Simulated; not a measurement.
SnTe$_{2}$ in space group R-3m (No. 166; Sn on 3a, Te on 6c) at seven volumes, LDA in a plane-wave PAW code, shape and atoms relaxed at each. One row is withheld.

```tsv
V (Å³/atom)	P (GPa)
26.902	5.64
27.789	3.42
28.676	?
29.563	0.00
30.450	-1.29
31.337	-2.36
32.224	-3.17
```

Problem. Fit the shown pressures and predict the withheld one.

Solution. P = (3/2)B₀(x^(7/2) − x^(5/2))[1 + (3/4)(B′ − 4)(x − 1)] with x = (V₀/V)^(2/3). Least squares on the six rows gives V₀ = 29.559 Å³/atom, B₀ = 46.6 GPa, B′ = 5.36. At V = 28.676, x = 1.0204 and P = 1.53 GPa. The run itself gave 1.56 GPa.

A made-up cell: these elements were put on the sites of a structure type; neither database checked (COD, Materials Project) lists it. Its standing as an ambient phase is unchecked. The LDA relaxation kept the symmetry of its start; its stability against distortions is not shown here. A crystal of weakly bound layers computed without a dispersion correction: the cell and the soft elastic constants depend strongly on that. Spin–orbit coupling is left out wherever it is not named.

Potentials: the earlier of the program's two PAW sets. The files were generated under PBE; for other functionals the program regenerates the frozen cores, and for LDA and PBEsol the local potential too.
